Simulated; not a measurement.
MoS$_{2}$:
Space group P6₃/mmc (No. 194); a = 3.128 Å, b = 3.128 Å, c = 12.199 Å, α = 90.00°, β = 90.00°, γ = 120.00°

```tsv
atom	site	symmetry	x	y	z
Mo	2b	-6m2	0.0000	0.0000	0.2500
S	4f	3m.	0.3333	0.6667	0.1229
```

Relaxed at zero pressure with plane-wave PAW LDA.

Q: The volume is raised by 6 % and shape and atoms relax at that volume. What pressure results, and how do the axes share the change?

A: -1.1 GPa; a 0.2 %, b 0.2 %, c 5.6 %; the energy rises by 4 meV/atom.

Q: The gap sampled on the k-mesh is 0.83 eV before. And after?

A: 1.14 eV.

Q: Give the new structure.

A: 
Space group P6₃/mmc (No. 194); a = b = 3.133 Å, c = 12.884 Å, α = β = 90.00°, γ = 120.00°

```
atom  site  symmetry       x       y       z
----  ----  --------  ------  ------  ------
Mo      2b      -6m2  0.0000  0.0000  0.2500
S       4f       3m.  0.3333  0.6667  0.1296
```

The phase is kept; no other phase was compared at this pressure.

Space group P6_3/mmc. The workflow started from a Materials Project entry (that database holds measured and hypothetical structures alike). Its sites differ from those of the usual phase in this space group: another stacking or structure type. The LDA relaxation kept the symmetry of its start; its stability against distortions is not shown here. The run is not spin-polarised. A crystal of weakly bound layers computed without a dispersion correction: the cell and the soft elastic constants depend strongly on that. Spin–orbit coupling is left out wherever it is not named.

Potentials: the earlier of the program's two PAW sets. The files were generated under PBE; for other functionals the program regenerates the frozen cores, and for LDA and PBEsol the local potential too.
